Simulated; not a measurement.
**Is this BeCd2S3 stable against decomposition?**

Method: DFT PBE, scalar-relativistic, plane waves, PAW. All cells share a 420 eV cutoff and Γ-centred k meshes spaced about 0.3 Å⁻¹ or finer (0.25 for metals, 2π included). No spin polarisation.

Formation energies are uncorrected and refer to the elements' standard structures at the same level.

Temperature and zero-point effects are left out. The reference form of S is held partly by dispersion forces, which this level lacks.

The competitors are the elements and 3 reference phases of this chemical system (from databases or known types: BeS, CdS, CdS2), relaxed at the same level; other known phases may be missing.

The candidate was reached from: a cell proposed by chemical analogy.

```
CELL_PARAMETERS angstrom
5.90631 -3.41622 0.00000
5.90631 3.41622 0.00000
0.00000 0.00000 6.35261
ATOMIC_POSITIONS crystal
Be 0.15282 0.84718 0.50152
Be 0.84718 0.15282 0.00153
Cd 0.83261 0.48539 0.50449
Cd 0.16739 0.51461 0.00449
Cd 0.51461 0.16739 0.50449
Cd 0.48539 0.83261 0.00449
S 0.45634 0.83547 0.40644
S 0.16453 0.54366 0.40644
S 0.87811 0.12189 0.34212
S 0.83547 0.45634 0.90644
S 0.54366 0.16453 0.90644
S 0.12189 0.87811 0.84211
```

The lowest competing mixture at this composition:

```tsv
phase	space group	source	share of atoms	ΔE_f (eV/atom)
BeS	F-43m (No. 216)	COD	0.3333	-1.070
CdS	P6_3mc (No. 186)	COD	0.6667	-0.660
```

Problem. What are the hull's energy here, the candidate's formation energy and its margin?

Solution. The hull lies at -0.797 eV/atom, the weighted sum of the last column. The candidate has -0.768 eV/atom, which is 29 meV/atom above it. The candidate matches no cell in the subsets of the Crystallography Open Database and the Materials Project at hand. That margin is within the range where metastable phases are often made. Phonons aren't part of this comparison.
